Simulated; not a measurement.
HfGeO3:
```cif
data_GeHfO3
_chemical_formula_sum 'Hf1 Ge1 O3'
_space_group_name_H-M_alt 'P4mm'
_space_group_IT_number 99
_space_group_name_Hall 'P 4 -2'
_cell_length_a 3.99585
_cell_length_b 3.99585
_cell_length_c 4.24801
_cell_angle_alpha 90.000
_cell_angle_beta 90.000
_cell_angle_gamma 90.000
loop_
_atom_site_label
_atom_site_type_symbol
_atom_site_symmetry_multiplicity
_atom_site_Wyckoff_symbol
_atom_site_fract_x
_atom_site_fract_y
_atom_site_fract_z
_atom_site_occupancy
Hf1 Hf 1 b 0.50000 0.50000 0.56929 1
Ge1 Ge 1 a 0.00000 0.00000 0.19000 1
O1 O 2 c 0.00000 0.50000 0.45520 1
O2 O 1 b 0.50000 0.50000 0.02051 1
```

Relaxed with PBEsol.

Q: Which orbitals make up the states near the band edges at the PBEsol level (PAW)?

A: Top 1 eV of the valence band: O 2p 82 %, Ge 4s 8 %. Bottom 1 eV of the conduction band: Ge 4p 75 %, O 2p 12 %, O 2s 8 %. Projections are on Löwdin-orthogonalised atomic valence shells; empty p or d shells of many metals are not among them.

Q: Tabulate the density of states.

A: States/eV per cell of 5 atoms, in 0.25 eV bins, energy from the valence-band maximum.

| E (eV) | total | O 2p | Ge 4p | Hf 5d |
|---|---|---|---|---|
| -7.89 | 0.87 | 0.28 | 0.01 | 0.09 |
| -7.64 | 1.12 | 0.35 | 0.01 | 0.09 |
| -7.39 | 1.91 | 0.57 | 0.01 | 0.14 |
| -7.14 | 1.31 | 0.39 | 0.01 | 0.08 |
| -6.89 | 0.78 | 0.23 | 0.01 | 0.04 |
| -6.64 | 0.39 | 0.11 | 0.00 | 0.01 |
| -6.39 | 0.17 | 0.04 | 0.00 | 0.00 |
| -6.14 | 0.02 | 0.00 | 0.00 | 0.00 |
| -5.89 | 0.00 | 0.00 | 0.00 | 0.00 |
| -5.64 | 0.00 | 0.00 | 0.00 | 0.00 |
| -5.39 | 0.02 | 0.02 | 0.00 | 0.00 |
| -5.14 | 1.26 | 0.92 | 0.05 | 0.14 |
| -4.89 | 4.49 | 3.08 | 0.35 | 0.75 |
| -4.64 | 5.90 | 4.02 | 0.69 | 0.92 |
| -4.39 | 4.90 | 3.40 | 0.60 | 0.62 |
| -4.14 | 2.50 | 1.73 | 0.24 | 0.29 |
| -3.89 | 2.26 | 1.61 | 0.19 | 0.25 |
| -3.64 | 2.31 | 1.68 | 0.15 | 0.30 |
| -3.39 | 2.50 | 1.82 | 0.14 | 0.36 |
| -3.14 | 2.81 | 2.07 | 0.14 | 0.39 |
| -2.89 | 3.83 | 3.04 | 0.17 | 0.38 |
| -2.64 | 4.58 | 3.73 | 0.18 | 0.36 |
| -2.39 | 4.04 | 3.23 | 0.20 | 0.25 |
| -2.14 | 4.27 | 3.33 | 0.26 | 0.26 |
| -1.89 | 2.67 | 2.11 | 0.17 | 0.13 |
| -1.64 | 1.47 | 1.14 | 0.09 | 0.08 |
| -1.39 | 3.62 | 2.85 | 0.17 | 0.23 |
| -1.14 | 6.47 | 5.49 | 0.19 | 0.39 |
| -0.89 | 5.44 | 4.65 | 0.10 | 0.26 |
| -0.64 | 4.74 | 3.86 | 0.09 | 0.20 |
| -0.39 | 1.64 | 1.27 | 0.05 | 0.05 |
| -0.14 | 0.29 | 0.21 | 0.01 | 0.00 |
| 0.11 | 0.00 | 0.00 | 0.00 | 0.00 |
| 0.36 | 0.00 | 0.00 | 0.00 | 0.00 |
| 0.61 | 0.00 | 0.00 | 0.00 | 0.00 |
| 0.86 | 0.00 | 0.00 | 0.00 | 0.00 |
| 1.11 | 0.00 | 0.00 | 0.00 | 0.00 |
| 1.36 | 0.00 | 0.00 | 0.00 | 0.00 |
| 1.61 | 0.08 | 0.01 | 0.06 | 0.00 |
| 1.86 | 0.15 | 0.02 | 0.11 | 0.00 |
| 2.11 | 0.23 | 0.03 | 0.17 | 0.00 |
| 2.36 | 0.31 | 0.04 | 0.23 | 0.01 |
| 2.61 | 0.46 | 0.06 | 0.33 | 0.02 |
| 2.86 | 0.67 | 0.08 | 0.47 | 0.04 |
| 3.11 | 0.96 | 0.12 | 0.67 | 0.07 |
| 3.36 | 1.47 | 0.19 | 0.97 | 0.15 |
| 3.61 | 2.49 | 0.34 | 1.54 | 0.31 |
| 3.86 | 1.26 | 0.10 | 0.54 | 0.52 |
| 4.11 | 1.45 | 0.18 | 0.59 | 0.57 |
| 4.36 | 3.37 | 0.42 | 1.71 | 0.96 |
| 4.61 | 2.38 | 0.32 | 1.45 | 0.41 |
| 4.86 | 2.63 | 0.39 | 1.46 | 0.60 |
| 5.11 | 3.85 | 0.60 | 2.07 | 0.93 |
| 5.36 | 3.89 | 0.59 | 1.63 | 1.44 |
| 5.61 | 4.74 | 0.87 | 1.67 | 1.92 |
| 5.86 | 3.73 | 0.69 | 0.66 | 2.15 |
| 6.11 | 3.93 | 0.76 | 0.57 | 2.35 |

The start of the workflow was typed in or built on a structure type; neither database checked (COD, Materials Project) lists it. Its standing as an ambient phase is unchecked. Symmetry was held in the PBEsol relaxation; its stability against distortions is not shown here. The run is not spin-polarised. Spin–orbit coupling is left out wherever it is not named.

Potentials: the earlier of the program's two PAW sets. The files were generated under PBE; for other functionals the program regenerates the frozen cores, and for LDA and PBEsol the local potential too.
